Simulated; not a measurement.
Question: Each is relaxed and computed with PBEsol in a plane-wave PAW code. Which is the only one with a gap?
A. Ga2BiAs, R3m (Ga on 3a, Ga on 3a, Bi on 3a, As on 3a)
B. BAs, CsCl type
C. GaAs, P4_2/mnm (Ga on 4g, As on 4f)
D. InAs, nearly rock salt

Answer: C, GaAs, P4_2/mnm (Ga on 4g, As on 4f). GaAs: gap 0.48 eV; Ga2BiAs: metal; InAs: metal; BAs: metal. Built on a structure type that need not be the filed one of that space group: InAs, nearly rock salt. Typed or built starts, not in the databases checked: GaAs, P4_2/mnm (Ga on 4g, As on 4f); BAs, CsCl type. Not the usual ambient phase: GaAs, P4_2/mnm (Ga on 4g, As on 4f); InAs, nearly rock salt; BAs, CsCl type. Standing as an ambient phase not checked: Ga2BiAs, R3m (Ga on 3a, Ga on 3a, Bi on 3a, As on 3a). Unstable at this level: BAs, CsCl type. All cells were relaxed under the symmetry of their starts (and spin orders); stability against distortions was not tested throughout. Spin–orbit coupling is left out wherever it is not named.

Potentials: the later of the program's two PAW sets.
